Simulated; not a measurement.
## How close does DFT come to the measured hyperfine parameters of MoS2?

Cell of run 1: a COD entry, atoms as given.

Space group P6_3/mmc (No. 194); a = 3.1690, c = 12.3240 Å, γ = 120.00°.

| site | Wyckoff | site symmetry | x | y | z |
| --- | --- | --- | --- | --- | --- |
| Mo | 2c | -6m2 | 0.3333 | 0.6667 | 0.2500 |
| S | 4f | 3m. | 0.3333 | 0.6667 | 0.6230 |

One atom of each set is listed.

All runs are DFT with the program (plane waves and PAW, scalar-relativistic unless spin–orbit coupling is named, Γ-centred meshes, Fermi–Dirac smearing) in this cell. Start moments of run 1 (μB): 2 on each Mo, none on the rest.

Run 1: PBE, parallel start moments, atoms as given; 420 eV, 11×11×3 k-points, smearing 0.02 eV.
Run 2: r2SCAN, parallel start moments, at the relaxed atoms; 500 eV, 11×11×3 k-points, smearing 0.02 eV.
Run 3: LDA, parallel start moments, at the relaxed atoms; 420 eV, 11×11×3 k-points, smearing 0.02 eV.

Relaxed positions (PBE, cell held):

Mo (0.3333, 0.6667, 0.2500)
S (0.3333, 0.6667, 0.6233)

The measured V_zz are derived from measured couplings with the nuclear moments that the source uses.

Problem. Give |V_zz| at Mo, |V_zz| at S for each run, and set them against experiment.

Solution. 

```
    quantity       unit  measured  run 1  run 2  run 3
|V_zz| at Mo  10²¹ V/m²      7.09   7.53   7.71   7.73
 |V_zz| at S  10²¹ V/m²      5.54   5.24   5.38   5.32
```

The runs' values of the |V_zz| at Mo lie within 3 % of one another and miss by +6 % to +9 %. The runs' values of the |V_zz| at S lie within 3 % of one another and miss by -3 % to -5 %.

**Where the measured values come from.**

“Density functional theory-based electric field gradient database”, 2020, arXiv:2005.09255 quotes: |V_zz| at Mo 7.09 × 10²¹ V/m²; |V_zz| at S 5.54 × 10²¹ V/m².

The runs hold the atoms at rest, while the measurements include thermal motion.

Without spin–orbit coupling (the program notes it for Mo) the gradients can shift by some per cent, and by up to a factor of two, as the program warns. In run 2 the program didn't check the stability of the electronic state in full, so a lower one may lie near. In runs 1, 2, 3 the start moments die out. In run 3 the atoms aren't at the calculated equilibrium (largest force 0.42 eV/Å). The cell isn't the equilibrium one in run 3 (calculated pressure -5 GPa), and the entry's cell may itself be off.

Time and hardware: 3 timed runs behind this (inputs of 6 atoms) took 3 to 8.9 s of wall time each, on 4 threads of AMD EPYC 9R45 (Zen 5). Launch command: `dft run input.yaml --threads 4 --pin off --max-ram 10240MiB --backend cpu --events-out ev --progress --plain --runs-dir out`. The hosts were shared, so the times are rough. The program was a development build.
